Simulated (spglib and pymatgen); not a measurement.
# SrFeO3 in Pm-3m

Space group Pm-3m (No. 221); a = 3.829 Å, b = 3.829 Å, c = 3.829 Å, α = 90.00°, β = 90.00°, γ = 90.00°

```
atom  site  symmetry       x       y       z
----  ----  --------  ------  ------  ------
Sr      1a      m-3m  0.0000  0.0000  0.0000
Fe      1b      m-3m  0.5000  0.5000  0.5000
O       3c    4/mm.m  0.0000  0.5000  0.5000
```

**Question.** List all atoms of the conventional cell.

**Answer.** 5 atoms, in fractional coordinates:

| atom | x | y | z |
|---|---|---|---|
| Sr | 0.0000 | 0.0000 | 0.0000 |
| Fe | 0.5000 | 0.5000 | 0.5000 |
| O | 0.0000 | 0.5000 | 0.5000 |
| O | 0.5000 | 0.0000 | 0.5000 |
| O | 0.5000 | 0.5000 | 0.0000 |

Coordinates from mp-510624 of the Materials Project (computed, not measured). By spglib and pymatgen, symprec 0.01 Å.
